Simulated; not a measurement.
How far is this GePd from the hull?

These are results of an electronic-structure code, DFT PBE, scalar-relativistic, plane waves, PAW, not measurements. All cells share a 420 eV cutoff and Γ-centred k meshes spaced at most about 0.3 Å⁻¹ (about 0.25 or finer for metals, 2π included). No spin polarisation.

Energies over the elements count from the elements' standard structures at the same level, with no fitted energy shifts.

These are static total energies at zero pressure.

The competitors are the elements and 5 reference phases of this chemical system (from databases or known types: Ge8Pd21, GePd, GePd2, GePd3, GePd5), relaxed at the same level; other known phases may be missing.

The candidate was reached from: WN type (P-6m2).

```cif
data_structure
_symmetry_space_group_name_H-M 'P-6m2'
_symmetry_Int_Tables_number 187
_cell_length_a 3.7374
_cell_length_b 3.7374
_cell_length_c 2.9082
_cell_angle_alpha 90.000
_cell_angle_beta 90.000
_cell_angle_gamma 120.000
_cell_volume 35.18
loop_
_atom_site_label
_atom_site_type_symbol
_atom_site_symmetry_multiplicity
_atom_site_Wyckoff_symbol
_atom_site_fract_x
_atom_site_fract_y
_atom_site_fract_z
_atom_site_occupancy
Ge1 Ge 1 b 0.00000 0.00000 0.50000 1
Pd1 Pd 1 e 0.66667 0.33333 0.00000 1
```

Task: Where does it stand against these competitors?

Result: Not the lowest form: another structure of the same formula lies lower. Its formation energy is -0.267 eV/atom. The lowest competing phase at this composition is this:

```
phase    space group             source  share of atoms  ΔE_f (eV/atom)
 GePd  Pnma (No. 62)  Materials Project          1.0000          -0.456
```

The candidate lies 189 meV/atom above this phase. The candidate matches no cell in the subsets of the Crystallography Open Database and the Materials Project at hand. It is metastable at best. Whether it is a true minimum wasn't tested by phonons. It has the tungsten carbide type.
